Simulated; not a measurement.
Clean, relaxed (100) surface of ZnS, space group F-43m (No. 216) (top face towards +c; atoms held fixed, by place in the list: 1, 2, 3):

```yaml
crystal:
  lattice:
    - [3.78763, 0.00000, 0.00000]
    - [0.00000, 3.78763, 0.00000]
    - [0.00000, 0.00000, 23.69565]
  atoms:
    - { symbol: S, position: [0.00000, 0.50000, 0.35872] }
    - { symbol: Zn, position: [0.50000, 0.50000, 0.41523] }
    - { symbol: S, position: [0.50000, 0.00000, 0.47174] }
    - { symbol: Zn, position: [0.00000, 0.00000, 0.52375] }
    - { symbol: S, position: [0.00000, 0.50000, 0.58611] }
    - { symbol: Zn, position: [0.50000, 0.50000, 0.63847] }
```

Theory: DFT PBEsol, scalar-relativistic, plane waves, PAW. Plane waves to 420 eV, a k mesh through Γ of 7×7×1 on the computed 6-atom cell and Gaussian smearing (0.05 eV); no spin polarisation. A dipole correction removes the field between periodic images along c.

HF is adsorbed on the top face, one adsorbate per 14.3 Å², and relaxed from 3 starting sites (fractions of a and b). E_ads counts from the clean slab and the free adsorbate (spin-polarised where it has unpaired electrons); negative means bound. Heights count from the highest slab atom after relaxation. Δp counts per cell along +c. Bonded neighbours lie within 1.25 times the sum of covalent radii (1.35 for H) and, on that scale, within 12 % of the closest. With the adsorbate the cell is lengthened along c to keep the vacuum.

```tsv
start	ends at	E_ads (eV)	height (Å)	shortest contact	Δp (e·Å)	whole?
top (Zn) at (0.50, 0.50)	(0.50, 0.84), 1 bonded neighbour (Zn)	-0.33	1.66	H–Zn 2.08 Å	-0.040	yes
hollow (Zn-Zn) at (0.00, 0.00)	(0.26, 0.00), 0 bonded neighbours	-0.20	1.52	F–Zn 2.59 Å	+0.015	yes
bridge (Zn-Zn) at (0.50, 0.00)	(0.50, 0.16), 1 bonded neighbour (Zn)	-0.33	1.66	H–Zn 2.09 Å	-0.040	yes
```


Each end is the local minimum or symmetric point that its start leads to. This ideal cut is polar: the work functions of its two faces differ by 3.0 eV. Real polar faces reconstruct or get covered, and then bind electron donors or acceptors far more weakly. The slab is only 6.7 Å thick, so the energies aren't converged with thickness.

Wall-clock times, where recorded: PBEsol cell relaxation (2 atoms), 8.5 s on 2 threads; PBEsol relaxation (5 runs, 2 to 8 atoms), 10 s to 1.7 min each on 1 to 4 threads. They ran on Arm Neoverse V1 or Intel Xeon 6975P-C (Granite Rapids), where recorded. Launch command of the longest: `dft run input.yaml --threads 4 --pin off --max-ram 10240MiB --backend cpu --events-out ev --progress --plain --runs-dir out`. Each time covers all that its run computed. Some hosts were shared, and the program was a development build.
